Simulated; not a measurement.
This cell of Ga₂Se₃ (space group Cc) is off equilibrium:

```yaml
crystal:
  lattice:
    - [3.28253, -5.73626, 0.00000]
    - [3.28253, 5.73626, 0.00000]
    - [-2.13731, 0.00000, 6.20920]
  atoms:
    - { symbol: Ga, position: [0.78873, 0.28672, 0.52494] }
    - { symbol: Ga, position: [0.26837, 0.77375, 0.98461] }
    - { symbol: Ga, position: [0.41420, 0.58678, 0.48640] }
    - { symbol: Ga, position: [0.58639, 0.41596, 0.01615] }
    - { symbol: Se, position: [0.58353, 0.73799, 0.87783] }
    - { symbol: Se, position: [0.76747, 0.60921, 0.40268] }
    - { symbol: Se, position: [0.04255, 0.20970, 0.36288] }
    - { symbol: Se, position: [0.20536, 0.05044, 0.85100] }
    - { symbol: Se, position: [0.38300, 0.90615, 0.37667] }
    - { symbol: Se, position: [0.90052, 0.36409, 0.91204] }
```

These are LDA (plane waves to 420 eV, PAW, scalar-relativistic) values and carry that method's errors. k mesh 6×6×6 (Γ-centred), Fermi-Dirac smearing 0.05 eV. Stress and pressure are positive under compression. Ga2Se3 was relaxed with its symmetry unable to fall.

Problem. Predict the force on every atom, in eV/Å.

Solution. 
```json
[
 {"atom": "Ga1", "Fx": "-0.068", "Fy": "-0.014", "Fz": "-0.262"},
 {"atom": "Ga2", "Fx": "-0.022", "Fy": "-0.024", "Fz": "0.254"},
 {"atom": "Ga3", "Fx": "-0.054", "Fy": "-0.007", "Fz": "0.175"},
 {"atom": "Ga4", "Fx": "0.062", "Fy": "-0.021", "Fz": "-0.203"},
 {"atom": "Se5", "Fx": "0.131", "Fy": "0.017", "Fz": "0.181"},
 {"atom": "Se6", "Fx": "-0.164", "Fy": "0.036", "Fz": "-0.176"},
 {"atom": "Se7", "Fx": "0.057", "Fy": "-0.079", "Fz": "-0.082"},
 {"atom": "Se8", "Fx": "-0.027", "Fy": "-0.081", "Fz": "0.094"},
 {"atom": "Se9", "Fx": "-0.135", "Fy": "0.074", "Fz": "0.264"},
 {"atom": "Se10", "Fx": "0.221", "Fy": "0.098", "Fz": "-0.245"}
]
```

Problem. Give the stress tensor in GPa and the pressure.

Solution. 
```
  -0.26    -0.37    -0.01
  -0.37    -0.06     0.66
  -0.01     0.66    -0.04
```
The pressure, a third of the trace, is -0.12 GPa.

(A displaced cell: forces are minus the slopes of the energy, force constants its curvatures, and phonons follow from these.)
